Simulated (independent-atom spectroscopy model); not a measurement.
**X-ray reflectivity of Fe / Si**

Simulated: specular X-ray reflectivity by Parratt recursion with Névot-Croce roughness and Henke factors; no beam divergence or background; θ is the grazing angle of incidence, not 2θ. Photon energy 8047.8 eV; layers from the top.

| layer | density (g/cm³) | thickness (nm) | roughness of its top (nm) |
| --- | --- | --- | --- |
| Fe | 7.1 | 2.37 | 0.69 |
| Si | 2.33 | substrate | 0.12 |

(θ (°), log₁₀ R): (0.100, -0.04), (0.150, -0.06), (0.200, -0.11), (0.250, -0.62), (0.300, -0.93), (0.350, -1.13), (0.400, -1.30), (0.450, -1.44), (0.500, -1.57), (0.550, -1.70), (0.600, -1.81), (0.650, -1.92), (0.700, -2.03), (0.750, -2.14), (0.800, -2.25), (0.850, -2.36), (0.900, -2.47), (0.950, -2.58), (1.000, -2.69), (1.050, -2.80), (1.100, -2.92), (1.150, -3.04), (1.200, -3.16), (1.250, -3.29), (1.300, -3.42), (1.350, -3.56), (1.400, -3.70), (1.450, -3.84), (1.500, -3.99), (1.550, -4.14), (1.600, -4.29), (1.650, -4.42), (1.700, -4.55), (1.750, -4.65), (1.800, -4.73), (1.850, -4.78), (1.900, -4.81), (1.950, -4.83), (2.000, -4.83), (2.050, -4.83), (2.100, -4.84), (2.150, -4.84), (2.200, -4.85), (2.250, -4.86), (2.300, -4.88), (2.350, -4.90), (2.400, -4.92), (2.450, -4.95), (2.500, -4.98), (2.550, -5.01)

The reflectivity stays below one half from 0.25° on. Away from its ends the grid shows no minima deeper than 0.02 in log₁₀ R, and log₁₀ R is -5.0 at 2.55°.
